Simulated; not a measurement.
Q: Each is relaxed and computed with an electronic-structure code at the r²SCAN level (PAW). Which is the only metal?
A. SiO2, P6_422 (Si on 3c, O on 6j)
B. SiC, Pm-3n (Si on 6c, C on 6d)
C. TePb2Se, R-3m (Te on 3b, Pb on 6c, Se on 3a)
D. SiGe, R-3m (Ge on 3a, Si on 3b)

A: D, SiGe, R-3m (Ge on 3a, Si on 3b). SiGe: metal; SiO2: gap 6.29 eV (indirect); SiC: gap 2.10 eV (indirect); TePb2Se: gap 0.88 eV. Typed or built starts, not in the databases checked: SiGe, R-3m (Ge on 3a, Si on 3b); SiC, Pm-3n (Si on 6c, C on 6d). Not the usual ambient phase: SiGe, R-3m (Ge on 3a, Si on 3b), a hypothetical close-packed cell, whereas ordinary SiGe is a semiconducting alloy of the diamond type; SiO2, P6_422 (Si on 3c, O on 6j); SiC, Pm-3n (Si on 6c, C on 6d). Standing as an ambient phase not checked: TePb2Se, R-3m (Te on 3b, Pb on 6c, Se on 3a). Perhaps ordered models of mixed-site phases: TePb2Se, R-3m (Te on 3b, Pb on 6c, Se on 3a). All cells were relaxed under the symmetry of their starts (and spin orders); stability against distortions was not tested throughout. Scalar-relativistic: spin–orbit coupling is off unless named, which matters more the heavier the elements.

Potentials: the later of the program's two PAW sets.
